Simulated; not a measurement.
A run. Input:

Input:
```yaml
crystal:
  lattice:
    - [0.0, 2.475, 2.475]
    - [2.475, 0.0, 2.475]
    - [2.475, 2.475, 0.0]
  atoms:
    - { symbol: Pb, position: [0.0, 0.0, 0.0] }
kpoints:
  mp_grid: { grid: [11, 11, 11] }
basis: { xc_grid: 2 }
hamiltonian:
  xc: pbe
  pseudopotentials: { paw: { folder: ./paw }, kind: paw }
scf:
  occupations: { method: gaussian, width: 0.1 }
relax:
  f_tol: 0.02
  max_steps: 150
  cell: {}
output: { eigenvalues: true }
```

Output (shortened):

```
Pseudopotential: Pb, paw, valence charge 14
Functional definition: PBE
Crystal: 1 atoms, lattice volume = 30.322 Å³
Basis set: ecut = 420 eV, 609 PW (Γ), exchange–correlation on 48×48×48 points (8 copies of the dense FFT grid, shifted against one another)
Bands: 11, of which v1, the nominal top of the filled ones, is band 7 counted from 1 (6 counted from 0)
Symmetry: 48 space group operations
Space group: Fm-3m (ITA 225), of the structure as read, at distance tolerance 3.1e-5 Å
k-points: 56 of 1331
SCF iter   1: F=—  HF=-11908.835094 eV  |F-HF|=—  |Δ(HF+E_count)|=         —  Δρ=7.72e-3  dr2=2.84e-2  ethr=3.10e-3  ⟨swp⟩=5.9  Hψ=4230  notcnv=0
preconditioner: auto → none
SCF iter   2: F=—  HF=-11908.827253 eV  |F-HF|=—  |Δ(HF+E_count)|=   7.84e-3  Δρ=4.98e-3  dr2=1.14e-2  ethr=2.03e-4  ⟨swp⟩=1.3  Hψ=1082  notcnv=0
SCF iter   3: F=—  HF=-11908.824104 eV  |F-HF|=—  |Δ(HF+E_count)|=   3.15e-3  Δρ=6.29e-4  dr2=7.17e-5  ethr=8.18e-5  ⟨swp⟩=2.4  Hψ=1087  notcnv=0
SCF iter   4: F=—  HF=-11908.824107 eV  |F-HF|=—  |Δ(HF+E_count)|=   3.16e-6  Δρ=1.17e-4  dr2=6.56e-6  ethr=5.12e-7  ⟨swp⟩=2.0  Hψ=1131  notcnv=0  defer=13
SCF iter   5: F=-11908.824106 eV  HF=-11908.824106 eV  |F-HF|=3.33e-9  |Δ(HF+E_count)|=   6.63e-7  Δρ=1.79e-5  dr2=8.04e-8  ethr=7.14e-10  ⟨swp⟩=6.8  Hψ=3837  notcnv=0
SCF 1 converged in 5 iterations: F = -11908.824106 eV  dr2 = 8.04e-8
relax step   1: F+E_penalty+E_count = -11908.82410649 eV  Δ(F+E_penalty+E_count) = +0.000e0 eV  max|allowed force component| = 0.000e0 eV/Å  Δτ_max = 0.0000 Å  P = +2.250 GPa  Ω = 30.322 Å³  (5 SCF iters, dr2 threshold 1.00e-7 eV, accepted)
Crystal: 1 atoms, lattice volume = 31.903 Å³
iter 1 solved again at ethr=3.48e-7 eV; its pass at ethr=3.10e-3 eV (dr2=4.88e-5 eV) is discarded
SCF iter   1: F=—  HF=-11908.833942 eV  |F-HF|=—  |Δ(HF+E_count)|=         —  Δρ=4.98e-4  dr2=8.29e-5  ethr=3.48e-7  ⟨swp⟩=2.7  Hψ=6093  notcnv=0
preconditioner: auto → none
SCF iter   2: F=—  HF=-11908.833928 eV  |F-HF|=—  |Δ(HF+E_count)|=   1.31e-5  Δρ=1.94e-4  dr2=6.57e-6  ethr=3.48e-7  ⟨swp⟩=2.0  Hψ=1002  notcnv=0
SCF iter   3: F=—  HF=-11908.833935 eV  |F-HF|=—  |Δ(HF+E_count)|=   6.16e-6  Δρ=8.21e-5  dr2=1.15e-6  ethr=4.33e-8  ⟨swp⟩=1.7  Hψ=660  notcnv=0
SCF iter   4: F=-11908.833936 eV  HF=-11908.833936 eV  |F-HF|=6.55e-11  |Δ(HF+E_count)|=   1.42e-6  Δρ=2.72e-6  dr2=1.82e-9  ethr=6.59e-10  ⟨swp⟩=4.3  Hψ=3348  notcnv=0
SCF 2 converged in 4 iterations: F = -11908.833936 eV  dr2 = 1.82e-9
relax step   2: F+E_penalty+E_count = -11908.83393600 eV  Δ(F+E_penalty+E_count) = -9.830e-3 eV  max|allowed force component| = 0.000e0 eV/Å  Δτ_max = 0.0000 Å  P = -0.077 GPa  Ω = 31.903 Å³  energy of the carried Pulay correction = -2.939e-4 eV  (4 SCF …
Crystal: 1 atoms, lattice volume = 31.848 Å³
iter 1 solved again at ethr=4.33e-9 eV; its pass at ethr=3.10e-3 eV (dr2=6.07e-7 eV) is discarded
SCF iter   1: F=—  HF=-11908.833958 eV  |F-HF|=—  |Δ(HF+E_count)|=         —  Δρ=1.69e-5  dr2=1.04e-7  ethr=4.33e-9  ⟨swp⟩=3.2  Hψ=5619  notcnv=0
preconditioner: auto → none
SCF iter   2: F=-11908.833960 eV  HF=-11908.833960 eV  |F-HF|=6.37e-9  |Δ(HF+E_count)|=   2.39e-6  Δρ=6.27e-6  dr2=6.47e-9  ethr=1.05e-10  ⟨swp⟩=3.9  Hψ=3053  notcnv=0
SCF 3 converged in 2 iterations: F = -11908.833960 eV  dr2 = 6.47e-9
relax step   3: F+E_penalty+E_count = -11908.83396036 eV  Δ(F+E_penalty+E_count) = -2.436e-5 eV  max|allowed force component| = 0.000e0 eV/Å  Δτ_max = 0.0000 Å  P = -0.008 GPa  Ω = 31.848 Å³  energy of the carried Pulay correction = -2.842e-4 eV  (2 SCF …
Crystal: 1 atoms, lattice volume = 31.848 Å³
iter 1 solved again at ethr=8.59e-8 eV; its pass at ethr=3.10e-3 eV (dr2=1.20e-5 eV) is discarded
SCF iter   1: F=—  HF=-11908.834238 eV  |F-HF|=—  |Δ(HF+E_count)|=         —  Δρ=9.03e-5  dr2=4.06e-7  ethr=8.59e-8  ⟨swp⟩=3.2  Hψ=6143  notcnv=0
preconditioner: auto → none
SCF iter   2: F=—  HF=-11908.834243 eV  |F-HF|=—  |Δ(HF+E_count)|=   5.30e-6  Δρ=4.26e-5  dr2=7.10e-8  ethr=2.90e-9  ⟨swp⟩=2.0  Hψ=980  notcnv=0
SCF iter   3: F=—  HF=-11908.834244 eV  |F-HF|=—  |Δ(HF+E_count)|=   1.07e-6  Δρ=9.87e-6  dr2=3.36e-9  ethr=5.07e-10  ⟨swp⟩=2.1  Hψ=756  notcnv=0
SCF iter   4: F=—  HF=-11908.834244 eV  |F-HF|=—  |Δ(HF+E_count)|=   6.24e-8  Δρ=7.85e-7  dr2=4.74e-11  ethr=2.40e-11  ⟨swp⟩=2.0  Hψ=1003  notcnv=0
SCF iter   5: F=-11908.834244 eV  HF=-11908.834244 eV  |F-HF|=7.28e-12  |Δ(HF+E_count)|=  2.15e-10  Δρ=2.54e-8  dr2=7.30e-14  ethr=1.00e-12  ⟨swp⟩=6.8  Hψ=2900  notcnv=0
SCF 4 converged in 5 iterations: F = -11908.834244 eV  dr2 = 7.30e-14
relax step   4: F+E_penalty+E_count = -11908.83424393 eV  Δ(F+E_penalty+E_count) = -2.836e-4 eV  max|allowed force component| = 0.000e0 eV/Å  Δτ_max = 0.0000 Å  P = -0.009 GPa  Ω = 31.848 Å³  stress off target by 9.38e-3 GPa  SCF on the basis re-selected at …
basis re-selected at this cell: Δ(F+E_penalty+E_count) = -2.836e-4 eV, ΔP = -0.001 GPa vs the last step
SCF converged after 5 iterations
Stability not checked: this state was not tested for a lower state beside it, because too few of the mixer's solves of this state at the end of the SCF gave a …
Free energy (F): -11908.834244 eV
Harris-Foulkes:  -11908.834244 eV  (|F-HF|=7.28e-12)
Internal energy: -11908.832733 eV  (E = F + TS)
E sigma→0 (E₀):  -11908.833488 eV
Entropy (-TS):   -0.001511 eV (-1.511 meV/atom)
Fermi energy:    10.457464 eV
--- Per-component energies (eV) ---
  E_band       = -43.528761
  E_kinetic    = 292.662804
  E_local      = -1010.117996  (includes V_loc(G=0)·N_el)
  E_nonlocal   = 305.141419
  E_hartree    = 388.004255
  E_xc         = -205.595410
  E_vxc        = -137.704266  (∫ρ·V_xc dr)
  E_paw        = -10393.083370  (= ΣΔE_a)
  E_vpaw       = -269.519229  (= ΣTr[D̂ρ^β])
  E_aug_tail   = -0.000006  (compensation charges beyond the density's cutoff)
  E_ewald      = -1285.844429
  E_smearing   = -0.001511  (= −TS)
  E_closure    = 0.000000  (closes the sum)
  Σ components = -11908.834244   (vs F -11908.834244, Δ=0.00e0)
  [band-id]    e_kinetic+e_local+e_nonlocal+2·e_hartree+e_vxc+e_vpaw+e_augmentation_tail = -43.528765   (vs E_band -43.528761, Δ=-3.87e-6)
--- Forces (eV/Å), atoms counted from 1 ---
  atom   1  Pb     0.00000000     0.00000000     0.00000000
  max |Σ_I F_I| component: 0.0 eV/Å
--- Stress (GPa, compression-positive) ---
       -0.009377       0.000000       0.000000
        0.000000      -0.009377       0.000000
        0.000000       0.000000      -0.009377
  P = ⅓ Tr σ = -0.0094 GPa (-0.094 kbar)
--- Band table (eV; the first three rows and the last of 56) ---
  k-point 0: bands = ["-6.6026", "-6.6026", "-6.6026", "-6.4827", "-6.4827", "-0.9908", "17.4814", "17.4814", "17.4814", "20.1614", "21.1522"]
  k-point 1: bands = ["-6.6026", "-6.5926", "-6.5926", "-6.4831", "-6.4831", "-0.8397", "15.8043", "17.2968", "17.2968", "19.7879", "21.9690"]
  k-point 2: bands = ["-6.6039", "-6.5749", "-6.5749", "-6.4745", "-6.4745", "-0.3878", "13.0959", "16.8657", "16.8657", "19.3846", "22.6168"]
  k-point 55: bands = ["-6.6046", "-6.5581", "-6.5189", "-6.4405", "-6.3422", "3.6743", "8.9280", "9.2108", "11.2432", "20.0504", "22.2992"]
--- Relaxed structure (3 steps of the walk, 3 accepted, 1 SCFs on fresh bases) ---
  F+E_penalty+E_count = -11908.83424393 eV   max|allowed force component| = 0.000e0 eV/Å   (the final SCF, on the basis selected at the relaxed cell)
  cell:  # Å, volume = 31.8484 Å³
    - [0.0, 2.5158556981607, 2.5158556981607]
    - [2.5158556981607, 0.0, 2.5158556981607]
    - [2.5158556981607, 2.5158556981607, 0.0]
  atoms:
    - { symbol: Pb, position: [0.0, 0.0, 0.0] }
```

Cost: roughly 6 core-seconds on shared cores.

Symmetry was held in the PBE relaxation. Spin–orbit coupling is left out wherever it is not named.

Potentials: the earlier of the program's two PAW sets.

The program is a plane-wave DFT code.
